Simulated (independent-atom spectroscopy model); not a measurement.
## X-ray reflectivity of LiNbO₃ / MoSe₂ / InP

Model calculation of the specular X-ray reflectivity by Parratt recursion with Névot-Croce roughness and Henke factors; no beam divergence or background; θ is the grazing angle of incidence, not 2θ. Photon energy 8047.8 eV; layers from the top.

```
 layer  density (g/cm³)  thickness (nm)  roughness of its top (nm)
LiNbO₃             4.32            8.16                       0.76
 MoSe₂             6.02            10.5                       0.22
   InP             4.81       substrate                       0.44
```

(θ (°), log₁₀ R): (0.100, -0.01), (0.150, -0.02), (0.200, -0.03), (0.250, -0.05), (0.300, -0.14), (0.350, -0.86), (0.400, -2.88), (0.450, -1.78), (0.500, -1.98), (0.550, -2.30), (0.600, -2.27), (0.650, -2.29), (0.700, -2.56), (0.750, -3.14), (0.800, -3.78), (0.850, -3.59), (0.900, -3.68), (0.950, -4.06), (1.000, -3.87), (1.050, -3.56), (1.100, -3.52), (1.150, -3.73), (1.200, -4.17), (1.250, -4.63), (1.300, -4.68), (1.350, -4.88), (1.400, -5.88), (1.450, -5.38), (1.500, -4.74), (1.550, -4.60), (1.600, -4.73), (1.650, -5.04), (1.700, -5.30), (1.750, -5.26), (1.800, -5.28), (1.850, -5.47), (1.900, -5.70), (1.950, -5.71), (2.000, -5.68), (2.050, -5.80)

The reflectivity stays below one half from 0.35° on. Away from its ends the grid shows 7 minima deeper than 0.02 in log₁₀ R, and log₁₀ R is -5.8 at 2.05°.
